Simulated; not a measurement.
CaMnGe in space group P4/nmm (No. 129; Mn on 2a, Ca on 2c, Ge on 2c) under volume change, the unnamed program at the r²SCAN level (PAW), shape and atoms relaxed at each volume.

```tsv
V (Å³/atom)	E − E(relaxed) (meV/atom)	P (GPa)	gap on the k-mesh (eV)
19.443	35.9	6.50	0.00
20.084	15.1	3.97	0.00
20.725	3.6	1.84	0.05
21.366	0.0	0.00	0.10
22.007	3.2	-1.57	0.13
22.648	12.2	-2.88	0.16
23.289	25.9	-3.96	0.18
```

Task: What does a third-order Birch–Murnaghan fit give for V₀, B₀ and B′?

Result: V₀ = 21.37 Å³/atom, B₀ = 55.9 GPa, B′ = 4.4.

The workflow started from an entry of the Crystallography Open Database (COD). Its standing as an ambient phase is unchecked. The cell was relaxed with r²SCAN under the symmetry of its start, as lowered by the spin order; whether a distortion lowers the energy is not shown. Magnetic state: antiferromagnetic, chosen from 2 collinear starts compared on coarse meshes (ties went to the first, and starts can fall back to one state), not a proven ground state. Other orbital occupations within this spin state were not tried. Spin–orbit coupling is left out wherever it is not named.

Potentials: the later of the program's two PAW sets.
